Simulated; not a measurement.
**ZrBi (CsCl-type structure)**

The computed numbers are results of PBE, scalar-relativistic (no spin polarisation) in a plane-wave PAW code at 420 eV, Γ-centred 10×10×10 mesh, 0.05 eV Gaussian smearing. The datasets are the program's generated set soft_2.

```xyz
2
Lattice="3.6580 0.0000 0.0000 0.0000 3.6580 0.0000 0.0000 0.0000 3.6580" Properties=species:S:1:pos:R:3 pbc="T T T"
Zr    0.0000    0.0000    0.0000
Bi    1.8290    1.8290    1.8290
```

This is a trial structure; measured cells of the compound in the Crystallography Open Database are in space group Cmcm.

The cell has space group Pm-3m (read at 0.01 Å). In it the stress is -0.04, -0.04, -0.04, 0.00, 0.00, 0.00 GPa and the largest force component 0.000 eV/Å. Each change below starts from this cell, without further relaxation. Stress is in GPa, positive in compression, in the order xx, yy, zz, yz, xz, xy; energies are counted from the cell above and are free energies with the smearing's entropy, which match forces and stress in a metal.

Q: One atom was moved along a Cartesian axis, and these forces appeared. Which atom, and about how far?
```tsv
atom	Fx (eV/Å)	Fy	Fz
Zr1	0.817	0.000	0.000
Bi2	-0.817	0.000	0.000
```

A: Atom 2 (Bi) is moved by 0.20 Å along x; the energy changes by 83.5 meV per cell. Moving the other atom the opposite way is the same thing.

Q: What happens when atom 2 (Bi) is moved by 0.12 Å along y?

A: The energy changes by 31.0 meV per cell, and the force on it along the shift is -0.499 eV/Å (−F/u = 4.16 eV/Å²). Stress: 0.86, -0.71, 0.86, 0.00, 0.00, 0.00.
| atom | Fx (eV/Å) | Fy | Fz |
| --- | --- | --- | --- |
| Zr1 | 0.000 | 0.499 | 0.000 |
| Bi2 | 0.000 | -0.499 | 0.000 |
In a harmonic crystal the energy would rise by −½F·u = ½ × 4.16 × 0.12² eV = 30.0 meV, close to the run's value; the rest is anharmonic or numerical.

Q: What stress follows from an engineering strain of -2 % in xx, atoms carried along?

A: 1.50, 1.89, 1.89, 0.00, 0.00, 0.00 GPa; the energy changes by 3.2 meV per cell.
The stress across the strain changes more than along it (C12 over C11 with clamped atoms), which a stable cubic crystal can't show: the cell is unstable or the mesh too coarse.
The change of the stress over the strain gives a clamped-atom stiffness of about 77 GPa for this component, a secant value that lies under the elastic constant in tension and over it in compression, by several per cent for each per cent of strain.
In a harmonic crystal the energy would rise by V(½Cε² − σ₀ε), with σ₀ the stress of the unstrained cell, = 4.5 meV, so the response isn't harmonic at this size, the electronic state shifts or, in a metal, the mesh is too coarse for so small an energy.

Q: What stress follows from an engineering strain of 1 % in yz, atoms carried along?

A: -0.01, -0.05, -0.05, -0.33, 0.00, 0.00 GPa; the energy changes by 0.5 meV per cell.
The change of the stress over the strain gives a clamped-atom stiffness of about 33 GPa for this component.

Q: All atoms and the cell are disturbed at random:
```
CELL_PARAMETERS angstrom
3.68928 0.02590 0.04631
0.02590 3.71777 -0.03129
0.04631 -0.03129 3.60184
ATOMIC_POSITIONS crystal
Zr 0.00544 0.99217 0.96887
Bi 0.49456 0.50783 0.53113
```
Give the energy change, the stress and the forces.

A: 119.4 meV per cell; stress 1.62, 0.95, -0.37, 1.32, -1.22, -0.84 GPa.
| atom | Fx (eV/Å) | Fy | Fz |
| --- | --- | --- | --- |
| Zr1 | -0.353 | 0.403 | 0.877 |
| Bi2 | 0.353 | -0.403 | -0.877 |

Q: All atoms and the cell are disturbed at random:
```
CELL_PARAMETERS angstrom
3.67432 -0.03723 -0.00627
-0.03723 3.60656 0.00146
-0.00627 0.00146 3.70895
ATOMIC_POSITIONS crystal
Zr 0.00547 0.99660 0.00596
Bi 0.49453 0.50340 0.49404
```
Give the energy change, the stress and the forces.

A: 9.6 meV per cell; stress -0.05, -0.32, -0.53, -0.10, 0.27, 0.48 GPa.
```tsv
atom	Fx (eV/Å)	Fy	Fz
Zr1	-0.176	0.078	-0.211
Bi2	0.176	-0.078	0.211
```

For elements this heavy, spin–orbit coupling would shift levels and gaps; it isn't included here.

Time and hardware: 7 timed runs behind this (PBE single point; inputs of 2 atoms) took 2.8 to 21 s of wall time each (median 7.6 s), on 2 threads of Arm Neoverse V1. Launch command: `dft run input.yaml --threads 2 --pin off --max-ram 2662MiB --backend cpu --events-out ev --progress --plain --runs-dir out`. The hosts were shared, and the program was a development build.
